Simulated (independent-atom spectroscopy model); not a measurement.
**X-ray reflectivity of Be / CdTe / SiC**

Calculated: specular X-ray reflectivity by Parratt recursion with Névot-Croce roughness and Henke factors; no beam divergence or background; θ is the grazing angle of incidence, not 2θ. Photon energy 10000 eV; layers from the top.

```
layer  density (g/cm³)  thickness (nm)  roughness of its top (nm)
   Be             1.64            5.25                       0.98
 CdTe             5.07            1.67                       0.56
  SiC             3.21       substrate                       0.56
```

(θ (°), log₁₀ R): (0.100, -0.01), (0.150, -0.02), (0.200, -0.06), (0.250, -1.28), (0.300, -1.98), (0.350, -2.56), (0.400, -3.00), (0.450, -3.13), (0.500, -3.09), (0.550, -3.06), (0.600, -3.08), (0.650, -3.14), (0.700, -3.24), (0.750, -3.37), (0.800, -3.53), (0.850, -3.72), (0.900, -3.91), (0.950, -4.10), (1.000, -4.26), (1.050, -4.39), (1.100, -4.48), (1.150, -4.57), (1.200, -4.65), (1.250, -4.75), (1.300, -4.87), (1.350, -5.01), (1.400, -5.16), (1.450, -5.32), (1.500, -5.49), (1.550, -5.66), (1.600, -5.83), (1.650, -5.99), (1.700, -6.16), (1.750, -6.32), (1.800, -6.49), (1.850, -6.66), (1.900, -6.84), (1.950, -7.02), (2.000, -7.20), (2.050, -7.38)

The reflectivity stays below one half from 0.25° on. Away from its ends the grid shows 1 minimum deeper than 0.02 in log₁₀ R, and log₁₀ R is -7.4 at 2.05°.
